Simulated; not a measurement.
Nb2NTe2:
```
CELL_PARAMETERS angstrom
      3.43243     0.00000     0.00000
     -1.71621     2.97257     0.00000
      0.00000     0.00000    39.00000
ATOMIC_POSITIONS crystal
  Te 0.33333 0.66667 0.42123
  Nb 0.66667 0.33333 0.47355
  N  0.00000 0.00000 0.50000
  Nb 0.33333 0.66667 0.52645
  Te 0.66667 0.33333 0.57877
```
The layer is periodic in x and y and isolated along z.

Relaxed with r²SCAN+D4. Special points in fractions of this cell's reciprocal vectors: Γ (0.000, 0.000, 0.000); M (0.500, 0.000, 0.000); K (0.333, 0.333, 0.000).

Task: List the band energies nearest the Fermi level at these points for DFT-r²SCAN+D4 with spin–orbit coupling with PAW potentials.

Result: In eV from the Fermi level; about four levels below and three above (degenerate sets whole), none deeper than 8.9 eV; points with the same levels are listed once.

```json
[
 {"k": "Γ", "below": "-0.69 -0.69 -0.48 -0.48", "above": "0.26 0.26 0.57 0.57"},
 {"k": "M", "below": "-1.47 -1.47 -1.27 -1.27", "above": "0.71 0.71 0.86 0.86"},
 {"k": "K", "below": "-0.58 -0.58 -0.52 -0.52", "above": "1.81 1.81 2.16 2.16"}
]
```

Space group P-3m1 (M2XT2 MXene (fcc sites)-type). The layer was typed in or built on a layer type; whether it exists free-standing was not checked. The r²SCAN+D4 relaxation kept the symmetry of its start; its stability against distortions is not shown here. The workflow began spin-polarised and lost its moments.

Potentials: the later of the program's two PAW sets.
